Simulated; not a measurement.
Starting cell, TiSi₂ (C54 type, space group Fddd):

```
CELL_PARAMETERS angstrom
      0.00000     4.09012     4.24970
      2.38007     0.00000     4.24970
      2.38007     4.09012     0.00000
ATOMIC_POSITIONS crystal
  Si 0.66373 0.33627 0.66373
  Si 0.33627 0.66373 0.33627
  Si 0.58627 0.91373 0.58627
  Si 0.91373 0.58627 0.91373
  Ti 0.00000 0.00000 0.00000
  Ti 0.25000 0.25000 0.25000
```

Scan: atom 6 (Ti, nearest neighbour Si at 2.536 Å; its periodic images, 4.7 Å or more away, move with it) is displaced along Cartesian z, direction (0.000, 0.000, 1.000) in Cartesian axes, by s. The other atoms stay.

Calculation: PBEsol (plane waves to 420 eV, PAW, scalar-relativistic). k mesh 10×10×10 (Γ-centred), Fermi-Dirac smearing 0.05 eV. Energies are smeared free energies. With partly filled bands, energies and forces of such displacements shift with the k mesh and the smearing. The PAW data are the program's earlier set. TiSi2 is run without spin polarisation. TiSi2 was relaxed with its symmetry unable to fall. ΔE is measured from the undisplaced structure.

Successive frames, forces in eV/Å:

```tsv
frame	ΔE (meV/cell)	F on Si1	F on Si2	F on Si3	F on Si4	F on Ti5	F on Ti6
s = -0.510 Å	2288	(2.609, -1.149, -4.007)	(-2.609, 1.149, -4.007)	(-0.004, 0.035, -0.473)	(0.004, -0.035, -0.473)	(0.000, 0.000, -1.124)	(0.000, 0.000, 10.083)
s = -0.408 Å	1398	(1.809, -0.696, -2.964)	(-1.809, 0.696, -2.964)	(0.004, 0.031, -0.361)	(-0.004, -0.031, -0.361)	(0.000, 0.000, -0.802)	(0.000, 0.000, 7.451)
s = -0.306 Å	755	(1.197, -0.373, -2.073)	(-1.197, 0.373, -2.073)	(0.008, 0.019, -0.264)	(-0.008, -0.019, -0.264)	(0.000, 0.000, -0.526)	(0.000, 0.000, 5.200)
s = -0.204 Å	326	(0.722, -0.158, -1.311)	(-0.722, 0.158, -1.311)	(0.010, 0.008, -0.172)	(-0.010, -0.008, -0.172)	(0.000, 0.000, -0.308)	(0.000, 0.000, 3.272)
```

### Question
What are the energy and the forces in the next frame, s = -0.102 Å?

### Answer
ΔE (meV/cell) = 80.

```
atom      Fx      Fy      Fz
----  ------  ------  ------
Si1    0.338  -0.035  -0.635
Si2   -0.338   0.035  -0.635
Si3    0.008  -0.001  -0.083
Si4   -0.008   0.001  -0.083
Ti5    0.000   0.000  -0.140
Ti6    0.000   0.000   1.577
```

(For displaced atoms, the force is minus the slope of the energy, and its curvature is a force constant, which sets phonon frequencies.)
